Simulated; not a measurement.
Ta2BN in space group R-3m (No. 166; Ta on 6c, N on 3b, B on 3a), the unnamed program at the PBEsol level (PAW), all energies at zero smearing, with the estimated change up to a 700 eV cutoff added, with one set of potentials and settings (totals compare only within such a set). Cell of 4 atoms (2 Ta, 1 N, 1 B): -20149.506 eV.

```
element             reference phase  E (eV/atom)
-------  --------------------------  -----------
Ta       Im-3m, 1 atoms in the cell   -9807.4091
N         Pa-3, 8 atoms in the cell    -378.4910
B        R-3m, 12 atoms in the cell    -152.6704
```

Formation energy per atom, worked out: (-20149.506 − 2×(-9807.4091) − 1×(-378.4910) − 1×(-152.6704))/4 = -0.881 eV/atom (-85 kJ per mol of atoms), at 0 K, without zero-point energy or fitted corrections.

The start of the workflow was typed in or built on a structure type; neither database checked (COD, Materials Project) lists it. Its standing as an ambient phase is unchecked. The PBEsol relaxation kept the symmetry of its start; whether a distortion lowers the energy is not shown. The run is not spin-polarised. The references are the lowest solids computed at this level, not always the standard phases (solids in place of the gases). Scalar-relativistic: spin–orbit coupling is off unless named, which matters more the heavier the elements.

Potentials: the earlier of the program's two PAW sets. The files were generated under PBE; for other functionals the program regenerates the frozen cores, and for LDA and PBEsol the local potential too.
